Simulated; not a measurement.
Sc:
Space group Fd-3m, origin choice 1 (No. 227); a = b = c = 6.486 Å, α = β = γ = 90.00°

| atom | site | symmetry | x | y | z |
|---|---|---|---|---|---|
| Sc | 8b | -43m | 0.5000 | 0.5000 | 0.5000 |
(The calculation used a cell of 2 atoms; values per cell refer to that cell.)

Relaxed with PBE.

Which orbitals make up the states near the Fermi level in plane-wave PAW PBE?

Within 0.5 eV of the Fermi level: Sc 3d 89 %, Sc 4s 9 %. Projections are on Löwdin-orthogonalised atomic valence shells; empty p or d shells of many metals are not among them.

Tabulate the density of states.

States/eV per cell of 2 atoms, in 0.25 eV bins, energy from the Fermi level.

```
E (eV)  total  Sc 3d  Sc 4s  Sc 3p
------  -----  -----  -----  -----
-4.20    0.00   0.00   0.00   0.00
-3.95    0.12   0.00   0.11   0.00
-3.70    0.24   0.00   0.23   0.00
-3.45    0.32   0.00   0.30   0.00
-3.20    0.40   0.01   0.37   0.00
-2.95    0.47   0.02   0.44   0.00
-2.70    0.55   0.03   0.49   0.01
-2.45    0.63   0.05   0.55   0.01
-2.20    0.73   0.09   0.61   0.01
-1.95    0.91   0.17   0.71   0.01
-1.70    1.02   0.25   0.73   0.01
-1.45    0.97   0.33   0.60   0.01
-1.20    1.06   0.57   0.43   0.01
-0.95    3.68   2.89   0.58   0.02
-0.70    2.50   2.14   0.27   0.01
-0.45    4.50   3.64   0.75   0.01
-0.20    4.16   3.78   0.29   0.01
0.05     5.59   4.93   0.56   0.02
0.30    10.48   9.28   1.01   0.04
0.55     7.85   7.30   0.21   0.04
0.80     7.28   6.32   0.18   0.04
1.05     2.06   1.78   0.02   0.01
1.30     0.83   0.77   0.01   0.00
1.55     4.09   3.78   0.05   0.02
1.80     4.08   3.57   0.14   0.01
2.05     3.60   3.02   0.20   0.01
2.30     2.76   2.07   0.27   0.01
2.55     1.59   1.12   0.11   0.00
2.80     3.01   2.42   0.17   0.00
```

The start of the workflow was typed in or built on a structure type; neither database checked (COD, Materials Project) lists it. It is not the phase usual at ambient conditions (space group No. 194). The cell was relaxed with PBE under the symmetry of its start; its stability against distortions is not shown here. No spin polarisation was allowed.

Potentials: the earlier of the program's two PAW sets.
